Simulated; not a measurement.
SnO2 (rutile, space group No. 136) at seven volumes, r²SCAN in a plane-wave PAW code, shape and atoms relaxed at each. One row is withheld.

```csv
V (Å³/atom),P (GPa),gap on the k-mesh (eV)
10.990,24.20,2.92
11.353,14.68,2.51
11.715,6.68,2.14
12.077,0.00,1.79
12.440,-5.54,1.48
12.802,?,?
13.164,-13.70,0.98
```

Question: Fit the shown pressures and predict the withheld one.

Answer: Third-order Birch–Murnaghan: P = (3/2)B₀(x^(7/2) − x^(5/2))[1 + (3/4)(B′ − 4)(x − 1)] with x = (V₀/V)^(2/3). Least squares on the six rows gives V₀ = 12.079 Å³/atom, B₀ = 200.2 GPa, B′ = 5.26. At V = 12.802, x = 0.9620 and P = -9.99 GPa. The run itself gave -10.07 GPa.

Question: Do the same for the gap.

Answer: A parabola in y = ln(V/V₀) gives E_g = 1.79 + (-10.7)y + (14)y² eV; at y = 0.0581 that is 1.22 eV. The run gave 1.21 eV.

Space group P4_2/mnm (rutile). The r²SCAN relaxation kept the symmetry of its start. Spin–orbit coupling is left out wherever it is not named.

Potentials: the earlier of the program's two PAW sets. The files were generated under PBE; for other functionals the program regenerates the frozen cores, and for LDA and PBEsol the local potential too.
